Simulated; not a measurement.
AuIr₂:
```
AuIr2
1.0
    4.51382     0.00000     0.00000
   -2.25691     3.90908     0.00000
    0.00000     0.00000    26.00000
Au Ir
1 2
Direct
  0.00000   0.00000   0.50000
  0.33333   0.66667   0.50000
  0.66667   0.33333   0.50000
```
The layer is periodic in x and y and isolated along z.

Relaxed with PBE.

**Question.** All from PBE (plane waves, PAW), unless another level is named. Give the electronic character.

**Answer.** metallic.

**Question.** Next, the gap with spin–orbit coupling?

**Answer.** none.

**Question.** Next, the work function?

**Answer.** 6.22 eV.

Space group P6/mmm. The layer was typed in or built on a layer type; whether it exists free-standing was not checked. It is flat by the symmetry kept. The cell was relaxed with PBE under the symmetry of its start; whether a distortion lowers the energy is not shown. No spin polarisation was allowed. Spin–orbit coupling is left out wherever it is not named.

Potentials: the later of the program's two PAW sets.
